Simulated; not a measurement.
Pressure gauges and gaskets: equation-of-state parameters at work

Bulk modulus and its pressure derivative give the pressure that a small compression needs; a soft, simple solid makes a sensitive pressure gauge, a stiff one a good anvil or seat.

The reference row is Si. Hydrostatic compression by 3 % of the volume (V₀/V = 1.0309), no change of phase.

### Data

Levels of theory: B₀, B₀′: r²SCAN, Birch–Murnaghan fit of energy against volume; volume per atom: r²SCAN, relaxed cell.

Model: linear estimate = B₀ × compression; P = (B₀/B₀′)[(V₀/V)^B₀′ − 1]; modulus under load = B₀ + B₀′P; relative pressure = P/P_ref.

| crystal | B₀ (GPa) | B₀′ | V (Å³/atom) | linear estimate (GPa) | Murnaghan pressure (GPa) | modulus there (GPa) | pressure (relative) |
|---|---|---|---|---|---|---|---|
| Si (diamond type), reference | 96.8 | 4.2 | 20.17 | 2.9 | 3.142 | 110 | 1.00 |
| RuSi (P2₁3) | 222 | 5.4 | 13.02 | 6.7 | 7.343 | 262 | 2.3 |
| hcp Ru | 337 | 4.8 | 13.50 | 10 | 11.04 | 390 | 3.5 |
| KZnF3 (cubic perovskite) | 84.6 | 4.6 | 13.25 | 2.5 | 2.763 | 97.3 | 0.88 |
| ZnS (P3m1, hP16) | 78.4 | 4.3 | 19.58 | 2.4 | 2.549 | 89.4 | 0.81 |
| RuS2 (Pa-3) | 183 | 4.9 | 14.89 | 5.5 | 6.006 | 212 | 1.91 |

Runs started from generated or typed cells of the structure named: Si; hcp Ru. No claim is made that these are known or stable phases: ZnS (P3m1, hP16). Spin–orbit coupling is left out unless named.

### Worked example

The steps for RuS2:

linear estimate: 183 × 3/100 = 5.5 GPa; P = (183/4.9) × (1.0309^4.9 − 1) = 6.006 GPa; modulus there: 183 + 4.9 × 6.006 = 212 GPa; relative pressure: 6.006/3.142 = 1.91.

### Result

By relative pressure (highest first): hcp Ru (3.5 ± 0.18), RuSi (2.3 ± 0.12), RuS2 (1.91 ± 0.096), Si (1.00 ± 0.050), KZnF3 (0.88 ± 0.044), ZnS (P3m1, hP16) (0.81 ± 0.041). The ± follows from allowances picked for this note (B₀ 5 %, B₀′ 0.4), carried to first order and added in quadrature, each row's own inputs moving alone; ≈ joins neighbours closer than their two ± added in quadrature.

The usual expectation is that B₀ falls with volume per atom (a modulus is an energy per volume, so compact lattices are stiff). These rows show that weakly (rank correlation −0.43 over 6 rows); without KZnF3 it is −0.80.

### Caveats

B₀′ is the least certain number of such a fit, often by half a unit. Where several phases of a formula are at hand, those over 0.1 eV/atom above the lowest were not drawn (by r²SCAN where it compared them, else by the largest value; a layered or molecular lowest phase counts only with a dispersion term); other phases could lie lower still. Rows were sampled with a lean to familiar crystals, related or not, whatever their agreement with measurement; tables with many equal figures were not kept. Limits of the draw: no layered crystals, B₀′ of 2 to 8; no unfamiliar magnets, and cubic perovskites only if shown or known to be stable. As a rule kept out of such tables: 4f compounds, open-shell compounds run without a Hubbard term, cells found unstable in the tests at hand, cells close to a higher symmetry, and runs set to a pressure or over 12 % in volume from the crystal's fullest run.
